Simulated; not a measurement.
Input:

Cu$_{2}$WSe$_{4}$:
Space group I-42m (No. 121); a = b = 5.5272 Å, c = 10.8802 Å, α = β = γ = 90.00°

| atom | site | symmetry | x | y | z |
|---|---|---|---|---|---|
| Cu | 4c | 222. | 0.0000 | 0.5000 | 0.0000 |
| W | 2a | -42m | 0.0000 | 0.0000 | 0.0000 |
| Se | 8i | ..m | 0.2571 | 0.2571 | 0.3707 |
(The calculation used a cell of 7 atoms; values per cell refer to that cell.)

This is the r²SCAN+D4-relaxed structure.

Q: All from DFT-r²SCAN+D4 with PAW potentials, unless another level is named. Predict the HSE06 gap on the r²SCAN+D4 cell.

A: 1.99 eV.

Q: Predict the electron effective mass.

A: 0.90, 0.90, 4.9 mₑ (principal values).

Q: And the band gap?

A: 1.42 eV (indirect).

Q: Give the hole effective mass.

A: 0.64, 0.77, 1.0 mₑ (principal values).

Q: Next, the gap with spin–orbit coupling?

A: 1.37 eV.

Q: What about the conduction-band minimum?

A: at M.

The first step of the workflow began from a Materials Project structure, measured or hypothetical; the Crystallography Open Database copy checked does not list it. Whether it is the stable phase at ambient conditions was not checked. Symmetry was held in the r²SCAN+D4 relaxation; whether a distortion lowers the energy is not shown. The run is not spin-polarised. Spin–orbit coupling is left out wherever it is not named.

Potentials: the later of the program's two PAW sets.
